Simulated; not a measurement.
Ga2PN:
```
Ga2PN
1.0
    3.50306     0.00000     0.00000
   -1.75153     3.03374     0.00000
    0.00000     0.00000     5.84365
Ga P N
2 1 1
Direct
  0.00000   0.00000   0.46642
  0.66667   0.33333   0.03970
  0.00000   0.00000   0.86963
  0.66667   0.33333   0.37425
```

Relaxed with PBEsol. Special points in fractions of this cell's reciprocal vectors: Γ (0.000, 0.000, 0.000); M (0.500, 0.000, 0.000); K (0.333, 0.333, 0.000); A (0.000, 0.000, 0.500); L (0.500, 0.000, 0.500); H (0.333, 0.333, 0.500).

### Question
List the band energies nearest the Fermi level at these points for plane-wave PAW PBEsol with spin–orbit coupling.

### Answer
In eV from the Fermi level; about four levels below and three above (degenerate sets whole), none deeper than 8.9 eV; points with the same levels are listed once.

| k | below | above |
|---|---|---|
| Γ | -1.57 -1.57 -1.20 -1.20 | 0.13 0.13 0.19 0.19 |
| M | -3.50 -3.50 -1.48 -1.48 | 1.33 1.33 2.68 2.68 |
| K | -3.98 -3.97 -3.74 -3.73 | 1.91 1.92 3.50 |
| A | -2.77 -2.77 -0.02 -0.02 | 0.05 0.05 0.64 0.64 |
| L | -2.77 -2.77 -1.87 -1.87 | 0.90 0.90 2.21 2.21 |
| H | -3.23 -3.22 -2.20 -2.19 | 2.25 2.27 2.94 |

Space group P3m1. The start of the workflow was typed in or built on a structure type; neither database checked (COD, Materials Project) lists it. Its standing as an ambient phase is unchecked. Symmetry was held in the PBEsol relaxation; its stability against distortions is not shown here.

Potentials: the earlier of the program's two PAW sets. The files were generated under PBE; for other functionals the program regenerates the frozen cores, and for LDA and PBEsol the local potential too.
